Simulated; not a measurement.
Two states of MnS

```yaml
crystal:
  lattice:
    - [0.00000, 2.66749, 2.66749]
    - [2.66749, 0.00000, 2.66749]
    - [2.66749, 2.66749, 0.00000]
  atoms:
    - { symbol: Mn, position: [0.00000, 0.00000, 0.00000] }
    - { symbol: S, position: [0.50000, 0.50000, 0.50000] }
```

Method: PBE, with U_eff = 5.93 eV on Mn d (all-electron-ortho-atomic projectors); PAW, plane waves to 420 eV, 8×8×8 Γ-centred mesh, gaussian occupations (width 0.0689 eV), atoms fixed.

State A: Mn1 up (collinear spin). State B: no moments (no spin polarisation).

**Question.** Compare the two self-consistent states.

**Answer.** State A is lower by 2518.4 meV an atom at zero smearing; in free energy at this smearing B lies +2517.4 meV an atom from A.

```tsv
state	free energy (meV/atom)	largest moment in a small sphere (μB)	net moment (μB/cell)	gap on mesh (eV)	pressure (GPa)	largest force (eV/Å)
A	0.0	4.60	5.00	1.00	0.4	0.00
B	2517.4	0.00	0.00	metal	-10.5	0.00
```

Origin: a known structure type with other elements, at an estimated volume, so it need not be a known compound. Caveats: odd electron count without spin polarisation, so a magnetic state may lie lower.

Timing: of two timed runs behind this (inputs of 2 atoms), the shorter needed 21 s of wall time and the longer 38 s, on one thread (processor not recorded). The program was a development build.
